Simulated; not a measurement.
**Computed properties of Al₂O₃**

Al₂O₃:
```yaml
crystal:
  lattice:
    - [8.96684, 0.00000, 0.00000]
    - [0.00000, 2.68776, 0.00000]
    - [0.00000, 0.00000, 7.27028]
  atoms:
    - { symbol: Al, position: [0.99878, 0.25000, 0.18619] }
    - { symbol: Al, position: [0.49878, 0.25000, 0.31381] }
    - { symbol: Al, position: [0.00122, 0.75000, 0.81381] }
    - { symbol: Al, position: [0.50122, 0.75000, 0.68619] }
    - { symbol: Al, position: [0.70052, 0.25000, 0.02229] }
    - { symbol: Al, position: [0.20052, 0.25000, 0.47771] }
    - { symbol: Al, position: [0.29948, 0.75000, 0.97771] }
    - { symbol: Al, position: [0.79948, 0.75000, 0.52229] }
    - { symbol: O, position: [0.36802, 0.25000, 0.12276] }
    - { symbol: O, position: [0.86802, 0.25000, 0.37724] }
    - { symbol: O, position: [0.63198, 0.75000, 0.87724] }
    - { symbol: O, position: [0.13198, 0.75000, 0.62276] }
    - { symbol: O, position: [0.37815, 0.25000, 0.78198] }
    - { symbol: O, position: [0.87815, 0.25000, 0.71802] }
    - { symbol: O, position: [0.62185, 0.75000, 0.21802] }
    - { symbol: O, position: [0.12185, 0.75000, 0.28198] }
    - { symbol: O, position: [0.61704, 0.25000, 0.54841] }
    - { symbol: O, position: [0.11704, 0.25000, 0.95159] }
    - { symbol: O, position: [0.38296, 0.75000, 0.45159] }
    - { symbol: O, position: [0.88296, 0.75000, 0.04841] }
```

Space group Pnma (No. 62); conventional cell a = 8.9668 Å, b = 2.6878 Å, c = 7.2703 Å, α = 90.00°, β = 90.00°, γ = 90.00°.

Method: the unnamed program at the PBE level (PAW). Structure relaxed to zero pressure with the same functional. Other levels are named where they apply.

### Cell and energy

```yaml
volume_per_atom: 8.76 Å³
density: 3.87 g/cm³
Formation energy from the elements (no fitted shifts): -2.68 eV/atom
```

### Electronic structure

```yaml
band_gap: 3.97 eV (direct)
valence_band_maximum: at Γ
conduction_band_minimum: at Γ
electron_effective_mass: 0.31, 0.36, 0.36 mₑ (principal values)
hole_effective_mass: 1.6 along x, 1.2 along z (mₑ)
HSE06 gap on the PBE cell: 5.79 eV
```

### Mechanics

```yaml
Bulk modulus (Birch–Murnaghan fit): 1870 kbar
Pressure derivative B′: 4.8
```

A made-up cell: these elements were put on the sites of a structure type; neither database checked (COD, Materials Project) lists it. It is not the phase usual at ambient conditions (space group No. 167). The cell was relaxed with PBE under the symmetry of its start; its stability against distortions is not shown here. The references are the lowest solids computed at this level, not always the standard phases (solids in place of the gases).

Potentials: the later of the program's two PAW sets.
